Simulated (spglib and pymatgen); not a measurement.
Mg3Sb2 in P-3m1

```cif
data_Mg3Sb2
_chemical_formula_sum 'Mg3 Sb2'
_space_group_name_H-M_alt 'P-3m1'
_space_group_IT_number 164
_space_group_name_Hall '-P 3 2"'
_cell_length_a 4.57252
_cell_length_b 4.57252
_cell_length_c 7.24475
_cell_angle_alpha 90.000
_cell_angle_beta 90.000
_cell_angle_gamma 120.000
loop_
_atom_site_label
_atom_site_type_symbol
_atom_site_symmetry_multiplicity
_atom_site_Wyckoff_symbol
_atom_site_fract_x
_atom_site_fract_y
_atom_site_fract_z
_atom_site_occupancy
Mg1 Mg 1 a 0.00000 0.00000 0.00000 1
Mg2 Mg 2 d 0.33333 0.66667 0.36662 1
Sb1 Sb 2 d 0.66667 0.33333 0.22813 1
```

Do the factor-group analysis of the Γ-point phonons.

Point group -3m, 5 atoms in the primitive cell, 15 modes. Γ = 2A1g + 2Eg + 3A2u + 3Eu. Acoustic: A2u + Eu. IR active: 2A2u + 2Eu. Raman active: 2A1g + 2Eg. Silent: none. (Labels as in phonopy's character tables, standard setting.)

Structure: Materials Project mp-2646, relaxed with DFT. Worked out with spglib and pymatgen to 0.01 Å.
